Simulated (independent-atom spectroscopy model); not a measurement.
Model calculation of the angle-resolved photoelectron peak ratio of a uniform film on a substrate, with effective attenuation lengths from TPP-2M inelastic mean free paths (nominal band gaps) corrected for elastic scattering by the single-scattering albedo, Dirac-Hartree-Slater cross sections, magic-angle geometry in the dipole approximation. Angles are from the surface normal. Film TiO₂ (3.91 g/cm³) on Si (2.33 g/cm³), photon energy 5414.7 eV, peaks Ti 1s (film) and Si 1s (substrate).

Attenuation lengths: 0.952 nm for the film peak in the film, 5.60 nm for the substrate peak in the film and 6.42 nm in the substrate.

Q: The model is R = R∞·[1 − exp(−d/(L_f cos θ))]/exp(−d/(L_s cos θ)), with L_f and L_s the lengths of the film and substrate peaks in the film, and R∞ = 0.4132 the ratio of the two bulk signals. How thick is the film?

```tsv
emission angle (°)	film/substrate ratio
0	1.18
10	1.20
20	1.27
30	1.39
40	1.63
45	1.83
50	2.13
55	2.59
```

A: d = 5.9 nm. At normal emission 1 − exp(−d/L_f) = 0.998 and exp(−d/L_s) = 0.349, which gives R ≈ 1.18.
